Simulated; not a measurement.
Is this GaB₂As₂ stable against decomposition?

Computed with DFT PBE, scalar-relativistic, plane waves, PAW. All cells share a 420 eV cutoff and Γ-centred k meshes spaced at most about 0.3 Å⁻¹ (about 0.25 or finer for metals, 2π included). No spin polarisation.

The zero of energy is the elements' standard structures at the same level; no fitted shifts are applied.

Temperature and zero-point effects are left out. In GaB2As2 I4/mmm an odd number of electrons in the primitive cell allows no gap without spin; a larger cell or a magnetic state could open one. The reference form of As is held partly by dispersion forces, which this level lacks.

The competitors are the elements and 4 reference phases of this chemical system (from databases or known types: B6As, BAs, Ga3As, GaAs), relaxed at the same level; other known phases may be missing.

The candidate was reached from: YSi2Ir2 type (I4/mmm).

```xyz
5
Lattice="-2.1303 2.1303 3.8397 2.1303 -2.1303 3.8397 2.1303 2.1303 -3.8397" Properties=species:S:1:pos:R:3 pbc="T T T"
Ga    0.0000    0.0000    0.0000
B     0.0000    0.0000    2.9652
B     0.0000    0.0000    4.7141
As    0.0000    2.1303    1.9198
As    2.1303    0.0000    1.9198
```

Task: Where does it stand against these competitors?

Result: Not stable. Its formation energy is 0.645 eV/atom. The lowest competing mixture at this composition is this:

```json
{"phase": "As", "space group": "-", "source": "element", "share of atoms": "0.1333", "ΔE_f (eV/atom)": "-0.0010"}
{"phase": "B6As", "space group": "R-3m (No. 166)", "source": "Materials Project", "share of atoms": "0.4667", "ΔE_f (eV/atom)": "-0.174"}
{"phase": "GaAs", "space group": "F-43m (No. 216)", "source": "COD", "share of atoms": "0.4000", "ΔE_f (eV/atom)": "-0.352"}
```

The lowest database cell of As (-0.0010) lies slightly below the reference, hence the non-zero entry.

The mixture lies at -0.222 eV/atom, and the candidate lies 0.87 eV/atom above it. The candidate matches no cell in the subsets of the Crystallography Open Database and the Materials Project at hand. A phase this far over the hull is unlikely to be made. It holds B–B pairs (shortest 1.75 Å).
